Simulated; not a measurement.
Molecular dynamics on a 1×1×1 supercell (4 atoms) of Cs3Sb (BiF3 type), relaxed with r2SCAN. Forces come from PBEsol: a Langevin thermostat at fixed volume, 200 K, steps of 3 fs. Computed, non-magnetic; the trajectory is short and the cell small, so nothing here is a converged average. The structure comes from a prototype and may be hypothetical.

```yaml
crystal:
  lattice:
    - [0.0, 4.6072857457, 4.6072857457]
    - [4.6072857457, 0.0, 4.6072857457]
    - [4.6072857457, 4.6072857457, 0.0]
  atoms:
    - { symbol: Cs, position: [0.25, 0.25, 0.25] }
    - { symbol: Cs, position: [0.75, 0.75, 0.75] }
    - { symbol: Cs, position: [0.5, 0.5, 0.5] }
    - { symbol: Sb, position: [0.0, 0.0, 0.0] }
kpoints:
  mp_grid: { grid: [2, 2, 2] }
hamiltonian:
  xc: pbesol
scf:
  occupations: { method: fermi_dirac, width: 0.02 }
md:
  ensemble: nvt_langevin
  temperature: 200
  timestep: 3.0
  n_steps: 30
  initial_velocities: maxwell_boltzmann
  seed: 2978
```

Command: `dft run input.yaml --threads 4 --pin off --max-ram 3686MiB --backend cpu --events-out ev --progress --plain --runs-dir out`. Wall time 23 s on 4 threads of Arm Neoverse N1, with other jobs on the host, load about 0.8 per core; peak host memory 0.55 GiB.

```tsv
step	t (fs)	T (K)	free energy F from step 0 (meV/atom)	kinetic energy (meV/atom)	largest force (eV/Å)
0	0	150	0.0	19.4	0.00
1	3	170	0.0	22.0	0.01
2	6	147	0.0	19.0	0.01
3	9	152	0.1	19.6	0.02
4	12	135	0.2	17.5	0.03
5	15	110	0.3	14.2	0.04
6	18	121	0.4	15.6	0.05
7	21	157	0.4	20.3	0.05
8	24	168	0.5	21.7	0.06
9	27	156	0.6	20.2	0.06
10	30	174	0.7	22.5	0.06
11	33	152	0.8	19.7	0.07
12	36	133	0.9	17.2	0.07
13	39	126	1.0	16.3	0.08
14	42	116	1.2	15.0	0.09
15	45	143	1.3	18.4	0.09
16	48	138	1.4	17.8	0.10
17	51	110	1.6	14.3	0.11
18	54	97	1.8	12.5	0.12
19	57	65	2.1	8.3	0.12
20	60	73	2.2	9.4	0.13
21	63	107	2.4	13.8	0.13
22	66	115	2.6	14.9	0.14
23	69	100	2.7	13.0	0.15
24	72	146	2.9	18.9	0.15
25	75	123	3.2	15.9	0.16
26	78	123	3.3	15.9	0.17
27	81	130	3.4	16.9	0.17
28	84	101	3.5	13.1	0.18
29	87	110	3.7	14.2	0.18
30	90	138	3.8	17.8	0.19
```

The temperature starts at 150 K, is lowest at step 19 (65 K, 57 fs) and ends at 138 K. The first value is 3/4 of the setting, since velocities are drawn without the motion of the centre of mass and T is counted over all atoms. By the last step the atoms have moved 0.12 Å in the root mean square, the drift of the whole cell taken out, 0.17 Å at most.

Positions (Å) and forces (eV/Å) at step 30:
```
Cs   2.312   2.298   2.368     0.023   0.052  -0.092
Cs   6.853   6.859   6.911     0.129   0.131   0.045
Cs   4.711   4.760   4.671    -0.072  -0.080   0.028
Sb  -0.009  -0.028  -0.083    -0.080  -0.103   0.018
```
